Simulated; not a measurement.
MgO in space group P4_2/mnm (No. 136; Mg on 4g, O on 4f) at seven volumes, DFT-PBE with PAW potentials, shape and atoms relaxed at each. One row is withheld.

```json
[
 {"V (Å³/atom)": "11.605", "P (GPa)": "11.08", "gap on the k-mesh (eV)": "3.78"},
 {"V (Å³/atom)": "11.987", "P (GPa)": "7.08", "gap on the k-mesh (eV)": "3.66"},
 {"V (Å³/atom)": "12.370", "P (GPa)": "3.34", "gap on the k-mesh (eV)": "3.52"},
 {"V (Å³/atom)": "12.753", "P (GPa)": "-0.01", "gap on the k-mesh (eV)": "3.39"},
 {"V (Å³/atom)": "13.135", "P (GPa)": "?", "gap on the k-mesh (eV)": "?"},
 {"V (Å³/atom)": "13.518", "P (GPa)": "-5.49", "gap on the k-mesh (eV)": "3.14"},
 {"V (Å³/atom)": "13.900", "P (GPa)": "-7.70", "gap on the k-mesh (eV)": "3.02"}
]
```

Q: Fit the shown pressures and predict the withheld one.

A: Third-order Birch–Murnaghan: P = (3/2)B₀(x^(7/2) − x^(5/2))[1 + (3/4)(B′ − 4)(x − 1)] with x = (V₀/V)^(2/3). Least squares on the six rows gives V₀ = 12.759 Å³/atom, B₀ = 102.6 GPa, B′ = 2.91. At V = 13.135, x = 0.9808 and P = -2.86 GPa. The run itself gave -2.93 GPa.

Q: Do the same for the gap.

A: A parabola in y = ln(V/V₀) gives E_g = 3.39 + (-4.3)y + (-1)y² eV; at y = 0.0290 that is 3.27 eV. The run gave 3.26 eV.

The start of the workflow was typed in or built on a structure type; neither database checked (COD, Materials Project) lists it. It is not the phase usual at ambient conditions (space group No. 225). The PBE relaxation kept the symmetry of its start; its stability against distortions is not shown here.

Potentials: the earlier of the program's two PAW sets.
